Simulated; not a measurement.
Consider the following.

HfO2:
```
HfO2
1.0
    5.18134     0.00000     0.00000
    0.00000     4.97573     0.00000
    0.00000     0.00000     4.99604
Hf O
4 8
Cartesian
  0.17057   1.33374   1.21492
  5.01077   3.64199   3.71294
  2.42010   1.33374   3.71294
  2.76124   3.64199   1.21492
  1.91168   0.36365   1.89286
  3.26965   4.61207   4.39088
  0.67898   0.36365   4.39088
  4.50235   4.61207   1.89286
  3.81082   2.28150   2.45281
  1.37052   2.69423   4.95083
  3.96119   2.28150   4.95083
  1.22015   2.69423   2.45281
```

This is the LDA-relaxed structure. Tensor components refer to the Cartesian frame of this cell.

Task: All from plane-wave PAW LDA, unless another level is named. Predict the electronic dielectric constant ε∞ (DFPT).

Result: 5.08 (xx), 5.32 (yy), 5.06 (zz).

Task: Give the Born charges (a third of the trace).

Result: Hf +5.24, O -2.65 to -2.58 e.

Task: Give the static dielectric constant ε0 (ions relaxed, cell fixed).

Result: 19.1 (xx), 23.6 (yy), 21.0 (zz).

Space group Pca2_1. Symmetry was held in the LDA relaxation; phonons on a q-mesh show no instability. No spin polarisation was allowed. Scalar-relativistic: spin–orbit coupling is off unless named, which matters more the heavier the elements.

Potentials: the later of the program's two PAW sets.
